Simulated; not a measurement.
**YAl: two-dimensional strain map**

Computed with an electronic-structure code, DFT PBEsol, scalar-relativistic, plane waves, PAW. Settings: plane waves to 420 eV, k-mesh 14×14×14 (Γ-centred), Gaussian smearing 0.15 eV. No spin polarisation. Energies are free energies at this smearing, counted from the undisturbed cell; pressure is positive in compression.

Reference structure (as given, not relaxed at this level; it stands at -1.9 GPa, and it needn't be the usual structure):

```xyz
2
Lattice="3.5989 0.0000 0.0000 0.0000 3.5989 0.0000 0.0000 0.0000 3.5989" Properties=species:S:1:pos:R:3 pbc="T T T"
Y     1.7994    1.7994    1.7994
Al    0.0000    0.0000    0.0000
```

The cell is strained by p along both x and y and by q along z, fractional coordinates fixed. Points are written (p, q).

Energy above the undisturbed cell in meV/atom (a dash: not computed):

| p \ q | -0.080 | -0.040 | 0.000 | 0.040 | 0.080 |
| --- | --- | --- | --- | --- | --- |
| -0.080 | 262.2 | 167.7 | ? | 56.7 | 28.8 |
| -0.040 | 94.5 | – | – | – | – |
| 0.000 | ? | – | 0.0 | – | 51.5 |
| 0.080 | 82.2 | – | 145.9 | – | ? |

**Question.** Fill in the withheld energies.

**Answer.** (-0.080, 0.000): 102.0; (0.000, -0.080): 22.4; (0.080, 0.080): 269.4.

Run times: 12 of the runs behind this (PBEsol single point; inputs of 2 atoms) took 1.6 to 8.3 s of wall time each (median 5.6 s), on one thread (processor not recorded). Launch command: `dft run input.yaml --threads 1 --pin off --max-ram 1228MiB --backend cpu --events-out ev --progress --plain --runs-dir out`. The program was a development build.
